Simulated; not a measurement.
A starting guess for Tc:

```
CELL_PARAMETERS angstrom
      2.74000     0.00000     0.00000
     -1.37000     2.37291     0.00000
      0.00000     0.00000     4.39496
ATOMIC_POSITIONS crystal
  Tc 0.33333 0.66667 0.75000
  Tc 0.66667 0.33333 0.25000
```

Q: What pressure does DFT-PBE with PAW potentials find here?

A: 3.1 GPa.

Q: Cell and atoms are relaxed under the start's symmetry. What changes?

A: The volume grows by 1.0 % and the energy changes by -1 meV/atom; space group P6_3/mmc. Structure at the end of this relaxation, on a 14×14×8 k-mesh:
```
CELL_PARAMETERS angstrom
      2.75141     0.00000     0.00000
     -1.37571     2.38279     0.00000
      0.00000     0.00000     4.40366
ATOMIC_POSITIONS crystal
  Tc 0.33333 0.66667 0.75000
  Tc 0.66667 0.33333 0.25000
```

The cell was relaxed with PBE under the symmetry of its start. The run is not spin-polarised.

Potentials: the later of the program's two PAW sets.
